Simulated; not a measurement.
hypothetical Ga (space group Fmmm)

```yaml
crystal:
  lattice:
    - [0.00000, 2.53017, 5.12954]
    - [1.37132, 0.00000, 5.12954]
    - [1.37132, 2.53017, 0.00000]
  atoms:
    - { symbol: Ga, position: [0.87095, 0.87095, 0.12905] }
    - { symbol: Ga, position: [0.12905, 0.12905, 0.87095] }
```

The volume is varied about the relaxed value V₀ at fixed cell shape. The atoms relax within the cell's symmetry.

These are r2SCAN+rVV10 (plane waves to 500 eV, PAW, scalar-relativistic) values and carry that method's errors. k mesh 20×20×20 (Γ-centred), Fermi-Dirac smearing 0.05 eV. Energies are smeared free energies. With the shape held, the modulus is that of even scaling; a crystal free to change shape is softer. Ga was placed on the black-P prototype; in this space group it isn't among the measured cells at hand, so it is a hypothetical phase, unless it forms under other conditions. Ga was relaxed with its symmetry unable to fall. The relaxation of Ga began in Cmce and ended in this group. ΔE is measured from the relaxed starting cell. The last digit holds for this mesh only.

| V (Å³/atom) | ΔE (meV/atom) |
|---|---|
| 16.730 | 14.2 |
| 16.944 | 8.9 |
| 17.157 | 4.9 |
| 17.371 | 2.1 |
| 17.584 | 0.5 |
| 17.798 | 0.0 |
| 18.011 | 0.5 |
| 18.225 | 1.9 |
| 18.439 | 4.2 |
| 18.652 | 7.3 |
| 18.866 | 11.2 |

Task: What is the fitted pressure derivative B₀′?

Result: 5.1.

Task: What bulk modulus at fixed cell shape B₀ follows from a third-order Birch-Murnaghan fit?

Result: 62.7 GPa.

(A scan under strain: stresses follow from slopes of the energy per volume, elastic moduli from its curvatures.)
